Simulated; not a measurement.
YAl$_{3}$ (space group R-3m)

```xyz
12
Lattice="3.0318 1.7504 6.9669 -3.0318 1.7504 6.9669 0.0000 -3.5009 6.9669" Properties=species:S:1:pos:R:3 pbc="T T T"
Y      0.0000     0.0000    16.3311
Y      0.0000     0.0000     4.5697
Y      0.0000     0.0000     0.0000
Al     0.0000     1.5626    11.6274
Al     0.0000    -1.5626     9.2733
Al    -1.3532    -0.7813    11.6274
Al     1.3532     0.7813     9.2733
Al     1.3532    -0.7813    11.6274
Al    -1.3532     0.7813     9.2733
Al     0.0000     1.7504     6.9669
Al     1.5159     0.8752    13.9338
Al    -1.5159     0.8752    13.9338
```

The atoms are displaced by Q × the pattern below (from a DFPT mode at Γ, largest move 1; Q in Å), at fixed cell. It is one choice among 2 degenerate patterns.

```json
[
 {"atom": "Y1", "x": "0.000", "y": "-0.091", "z": "0.000"},
 {"atom": "Y2", "x": "0.000", "y": "0.091", "z": "0.000"},
 {"atom": "Al4", "x": "0.000", "y": "-0.970", "z": "-0.241"},
 {"atom": "Al5", "x": "0.000", "y": "0.970", "z": "0.241"},
 {"atom": "Al6", "x": "-0.315", "y": "-0.424", "z": "0.121"},
 {"atom": "Al7", "x": "0.315", "y": "0.424", "z": "-0.121"},
 {"atom": "Al8", "x": "0.315", "y": "-0.424", "z": "0.121"},
 {"atom": "Al9", "x": "-0.315", "y": "0.424", "z": "-0.121"}
]
```

Atoms not listed stay in place.

Calculation: LDA (plane waves to 420 eV, PAW, scalar-relativistic). k mesh 8×8×8 (Γ-centred), Fermi-Dirac smearing 0.05 eV. The energy includes the smearing's −TS. With partly filled bands, energies and forces of such displacements shift with the k mesh and the smearing. This structure of YAl3 comes from the Materials Project and wasn't matched to a measured cell, so whether it has been observed is unchecked. YAl3 is run without spin polarisation. YAl3 was relaxed with its symmetry unable to fall. The zero of ΔE is the undisplaced structure.

```json
[
 {"Q (Å)": "-0.100", "ΔE (eV/cell)": "?", "−dE/dQ from forces (eV/Å)": "1.348"},
 {"Q (Å)": "-0.083", "ΔE (eV/cell)": "0.046", "−dE/dQ from forces (eV/Å)": "1.113"},
 {"Q (Å)": "-0.067", "ΔE (eV/cell)": "0.029", "−dE/dQ from forces (eV/Å)": "0.882"},
 {"Q (Å)": "-0.050", "ΔE (eV/cell)": "0.016", "−dE/dQ from forces (eV/Å)": "0.655"},
 {"Q (Å)": "-0.033", "ΔE (eV/cell)": "0.007", "−dE/dQ from forces (eV/Å)": "0.432"},
 {"Q (Å)": "-0.017", "ΔE (eV/cell)": "0.002", "−dE/dQ from forces (eV/Å)": "0.214"},
 {"Q (Å)": "0.000", "ΔE (eV/cell)": "0.000", "−dE/dQ from forces (eV/Å)": "0.000"},
 {"Q (Å)": "0.017", "ΔE (eV/cell)": "0.002", "−dE/dQ from forces (eV/Å)": "-0.210"},
 {"Q (Å)": "0.033", "ΔE (eV/cell)": "0.007", "−dE/dQ from forces (eV/Å)": "-0.415"},
 {"Q (Å)": "0.050", "ΔE (eV/cell)": "0.016", "−dE/dQ from forces (eV/Å)": "-0.617"},
 {"Q (Å)": "0.067", "ΔE (eV/cell)": "0.028", "−dE/dQ from forces (eV/Å)": "-0.814"},
 {"Q (Å)": "0.083", "ΔE (eV/cell)": "0.043", "−dE/dQ from forces (eV/Å)": "-1.006"},
 {"Q (Å)": "0.100", "ΔE (eV/cell)": "?", "−dE/dQ from forces (eV/Å)": "-1.195"}
]
```

Problem. Complete the blanks.

Solution. 
- -0.100, ΔE (eV/cell): 0.066
- 0.100, ΔE (eV/cell): 0.061

(For displaced atoms, the force is minus the slope of the energy, and its curvature is a force constant, which sets phonon frequencies.)
